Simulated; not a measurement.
Input:

Ta:
Space group Fd-3m, origin choice 1 (No. 227); a = b = c = 6.001 Å, α = β = γ = 90.00°

```tsv
atom	site	symmetry	x	y	z
Ta	8b	-43m	0.5000	0.5000	0.5000
```
(The calculation used a cell of 2 atoms; values per cell refer to that cell.)

This is the PBEsol-relaxed structure.

All from the unnamed program at the PBEsol level (PAW), unless another level is named. Give the bulk modulus (Birch–Murnaghan fit).

75.7 GPa.

Give the highest zone-centre frequency.

76 cm⁻¹.

Give the elastic constants (relaxed ions, GPa).

C11 = 2.6, C12 = 111, C44 = -292.

The start of the workflow was typed in or built on a structure type; neither database checked (COD, Materials Project) lists it. It is not the phase usual at ambient conditions (space group No. 229). The PBEsol relaxation kept the symmetry of its start. At this level the phase is mechanically unstable. No spin polarisation was allowed. As this level gives no gap, shear constants depend on the k-mesh and smearing (Fermi–Dirac, 0.1 eV here). As this level gives no gap, phonon frequencies hold no LO–TO term and depend on the k-mesh and smearing (Fermi–Dirac, 0.1 eV here). Spin–orbit coupling is left out wherever it is not named.

Potentials: the earlier of the program's two PAW sets. The files were generated under PBE; for other functionals the program regenerates the frozen cores, and for LDA and PBEsol the local potential too.
